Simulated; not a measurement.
W:
```yaml
crystal:
  lattice:
    - [0.00000, 3.65866, 3.65866]
    - [3.65866, 0.00000, 3.65866]
    - [3.65866, 3.65866, 0.00000]
  atoms:
    - { symbol: W, position: [0.75000, 0.75000, 0.75000] }
    - { symbol: W, position: [0.50000, 0.50000, 0.50000] }
    - { symbol: W, position: [0.12500, 0.62500, 0.12500] }
    - { symbol: W, position: [0.12500, 0.12500, 0.12500] }
    - { symbol: W, position: [0.62500, 0.12500, 0.12500] }
    - { symbol: W, position: [0.12500, 0.12500, 0.62500] }
```

Relaxed with PBEsol. Special points in fractions of this cell's reciprocal vectors: Γ (0.000, 0.000, 0.000); X (0.500, 0.000, 0.500); U (0.625, 0.250, 0.625); K (0.375, 0.375, 0.750); L (0.500, 0.500, 0.500); W (0.500, 0.250, 0.750).

Question: List the band energies nearest the Fermi level at these points for PBEsol (plane waves, PAW).

Answer: In eV from the Fermi level; about four levels below and three above (degenerate sets whole), none deeper than 8.9 eV; points with the same levels are listed once.

| k | below | above |
|---|---|---|
| Γ | -1.12 -1.12 -1.12 -0.07 -0.07 -0.07 | 0.59 0.59 2.27 |
| X | -1.83 -1.83 -0.68 -0.68 | 0.42 0.42 1.86 1.86 |
| U | -1.84 -1.67 -1.02 -0.07 | 0.08 0.49 1.02 |
| L | -1.69 -1.69 -1.33 -0.10 -0.10 | 0.55 0.71 0.71 |
| W | -1.77 -1.77 -0.91 -0.91 | 0.61 0.61 1.48 1.48 |

Space group Fd-3m. The start of the workflow was typed in or built on a structure type; neither database checked (COD, Materials Project) lists it. It is not the phase usual at ambient conditions (space group No. 229). The PBEsol relaxation kept the symmetry of its start; its stability against distortions is not shown here. The run is not spin-polarised. Spin–orbit coupling is left out wherever it is not named.

Potentials: the earlier of the program's two PAW sets. The files were generated under PBE; for other functionals the program regenerates the frozen cores, and for LDA and PBEsol the local potential too.
